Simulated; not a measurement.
The relaxed structure here is a generated cell of NbP: the first start was made by placing the elements on the sites of a structure type, and the end was not matched to a known phase here, so it may be hypothetical.

A relaxed structure of NbP. Space group P2₁3 (No. 198), AFLOW prototype AB_cP8_198_a_a (B20, as in FeSi). Calculation: r2SCAN (plane waves to 500 eV, PAW, scalar-relativistic).

```cif
data_Nb4P4
_chemical_formula_sum 'Nb4 P4'
_space_group_name_H-M_alt 'P213'
_space_group_IT_number 198
_space_group_name_Hall 'P 2ac 2ab 3'
_cell_length_a 4.96096
_cell_length_b 4.96096
_cell_length_c 4.96096
_cell_angle_alpha 90.000
_cell_angle_beta 90.000
_cell_angle_gamma 90.000
loop_
_atom_site_label
_atom_site_type_symbol
_atom_site_symmetry_multiplicity
_atom_site_Wyckoff_symbol
_atom_site_fract_x
_atom_site_fract_y
_atom_site_fract_z
_atom_site_occupancy
Nb1 Nb 4 a 0.13883 0.13883 0.13883 1
P1 P 4 a 0.84343 0.84343 0.84343 1
```

```yaml
volume_per_atom: 15.26 Å³
band_gap: no gap (metallic)
Density of states at the Fermi level: about 0.57 states/eV/atom (0.05 eV Fermi–Dirac broadening, 10×10×10 k-mesh)
shortest_distances: Nb–P 2.54 Å; Nb–Nb 3.04 Å; P–P 3.07 Å
k-mesh: 10×10×10
```

Band energies at high-symmetry points (eV from the Fermi level; labels of this space group; no spin-orbit coupling), from −5 eV up to 1.0 eV:

```
point                                                                                     energies
-----  -------------------------------------------------------------------------------------------
Γ                             -4.36 -3.75 -3.75 -2.93 -2.93 -2.93 -1.69 -1.69 -1.69 0.88 0.88 0.88
X                          -4.67 -4.67 -3.85 -3.85 -3.08 -3.08 -2.52 -2.52 -2.08 -2.08 -0.69 -0.69
M                -4.43 -4.43 -2.50 -2.50 -2.17 -2.17 -1.28 -1.28 -0.52 -0.52 -0.49 -0.49 0.93 0.93
R      -3.77 -3.77 -3.77 -3.77 -3.51 -3.51 -3.51 -3.51 -0.16 -0.16 -0.16 -0.16 0.61 0.61 0.61 0.61
X1                         -4.67 -4.67 -3.85 -3.85 -3.08 -3.08 -2.52 -2.52 -2.08 -2.08 -0.69 -0.69
```

The run was not spin-polarised, so magnetic order was not tested.

The run could not lose the symmetry of its start: the end is stationary, and may be a saddle point rather than a minimum.
